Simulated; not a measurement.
**Property card for two-dimensional Ga$_{2}$O$_{3}$**

Ga₂O₃:
```xyz
5
Lattice="3.0311 0.0000 0.0000 -1.5155 2.6250 0.0000 0.0000 0.0000 35.0000" Properties=species:S:1:pos:R:3 pbc="T T F"
O      1.5155     0.8750    15.2736
Ga     0.0000     0.0000    15.9500
O      0.0000     0.0000    17.7260
Ga     0.0000     1.7500    19.0218
O      1.5155     0.8750    19.7264
```
Free-standing layer in the xy plane with vacuum along z and no interaction between images.

Method: r²SCAN+D4 in a plane-wave PAW code. Lattice and atoms are relaxed at this level; other levels are named.

Structure:

```json
{
 "In-plane lattice": "a = 3.031 Å",
 "distance_between_the_outermost_nuclei": "4.45 Å"
}
```

Electronic structure:

```json
{
  "band_gap": "2.07 eV (indirect)",
  "valence_band_maximum": "at K",
  "conduction_band_minimum": "at Γ",
  "Ionisation potential (Kohn–Sham)": "8.93 from the upper, 6.10 eV from the lower vacuum level",
  "Electron affinity (Kohn–Sham)": "6.86 from the upper, 4.03 eV from the lower vacuum level",
  "Electron effective mass, in the valley at Γ": "0.36 mₑ",
  "Hole effective mass, in the valley at K": "8.3 mₑ",
  "Hole effective mass with spin–orbit coupling, in the valley at K": "8.4 mₑ",
  "step_of_the_vacuum_level_across_the_layer": "2.83 eV",
  "Gap with spin–orbit coupling": "2.06 eV",
  "HSE06 gap on the r²SCAN+D4 cell": "3.10 eV",
  "HSE06 gap with spin–orbit coupling on the r²SCAN+D4 cell": "3.09 eV"
}
```

Charges:

```json
{
 "bader_charges": "O -1.32 to -1.27, Ga +1.89 to +1.99 e"
}
```

Space group P3m1 (polar In2Se3 (zinc-blende-like)-type). The layer was typed in or built on a layer type; whether it exists free-standing was not checked. The r²SCAN+D4 relaxation kept the symmetry of its start; whether a distortion lowers the energy is not shown. Spin–orbit coupling is left out wherever it is not named.

Potentials: the later of the program's two PAW sets.
